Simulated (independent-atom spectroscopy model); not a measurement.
Calculated: angle-resolved photoelectron peak ratio of a uniform film on a substrate, with effective attenuation lengths from TPP-2M inelastic mean free paths (nominal band gaps) corrected for elastic scattering by the single-scattering albedo, Dirac-Hartree-Slater cross sections, magic-angle geometry in the dipole approximation. Angles are from the surface normal. Film Sn (6.74 g/cm³) on InP (4.81 g/cm³), photon energy 1486.7 eV, peaks Sn 3d5/2 (film) and In 3d5/2 (substrate).

Attenuation lengths: 1.83 nm for the film peak in the film, 1.90 nm for the substrate peak in the film and 1.98 nm in the substrate.

Problem. The model is R = R∞·[1 − exp(−d/(L_f cos θ))]/exp(−d/(L_s cos θ)), with L_f and L_s the lengths of the film and substrate peaks in the film, and R∞ = 1.769 the ratio of the two bulk signals. How thick is the film?

| emission angle (°) | film/substrate ratio |
| --- | --- |
| 0 | 1.43 |
| 10 | 1.45 |
| 20 | 1.55 |
| 30 | 1.73 |
| 40 | 2.05 |
| 45 | 2.30 |
| 50 | 2.65 |
| 55 | 3.15 |

Solution. d = 1.1 nm. At normal emission 1 − exp(−d/L_f) = 0.451 and exp(−d/L_s) = 0.560, which gives R ≈ 1.43.
